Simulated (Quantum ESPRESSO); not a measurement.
## Electric field gradients in NaBH₄

```
NaBH4
1.0
    4.66271     0.00000     0.00000
    0.00000     4.39789     0.00000
   -1.42769     0.00000     7.49630
Na B H
2 2 8
Direct
  0.84640   0.00000   0.92250
  0.03170   0.00000   0.41250
  0.61280   0.00000   0.59850
  0.93280   0.50000   0.15150
  0.77450   0.27910   0.15930
  0.77450   0.72090   0.15930
  0.75950   0.76950   0.63870
  0.75950   0.23050   0.63870
  0.52680   0.00000   0.43670
  0.40730   0.00000   0.67920
  0.02830   0.50000   0.01120
  0.14170   0.50000   0.27590
```
The geometry is a computed Materials Project entry, not a measured one. It is NaBH4 in Pm; whether this form has been observed was not checked. Stability against distortions was not tested.

Convention: |Vzz| is the largest principal value, η_Q = (Vxx − Vyy)/Vzz, |C_Q| = |eQVzz/h|. Cores are frozen. Against all-electron runs on small test molecules, this scheme's |Vzz| missed by +19 % on B, −3 to +1 % on H. Na had no test against all-electron runs.

Quadrupole moments taken as inputs (sizes, barn, from the tables of PySCF and pymatgen): ²³Na 0.104, ¹¹B 0.0406, ²H 0.00286.

Question: What do the calculations give at each independent site (field gradients by a PBE PAW density (pw.x of a modified build of Quantum ESPRESSO, JTH datasets) with the all-electron reconstruction of Petrilli and co-workers, 30 Ha, k-mesh 5×5×3 through Γ)?…

Answer: 
```csv
site,site symmetry,Vzz (10²¹ V/m²),η_Q,∣C_Q∣ (MHz)
Na1 (atom 1),m,1.71,0.49,4.29 (²³Na)
Na2 (atom 2),m,-0.65,0.62,1.65 (²³Na)
B1 (atom 3),m,under 0.2,–,under 0.19 (¹¹B)
B2 (atom 4),m,-0.25,0.08,0.24 (¹¹B)
"H1 (atoms 5, 6)",1,1.72,0.08,0.12 (²H)
"H2 (atoms 7, 8)",1,1.68,0.07,0.12 (²H)
H3 (atom 9),m,1.73,0.18,0.12 (²H)
H4 (atom 10),m,1.71,0.13,0.12 (²H)
H5 (atom 11),m,1.67,0.12,0.12 (²H)
H6 (atom 12),m,1.72,0.07,0.12 (²H)
```
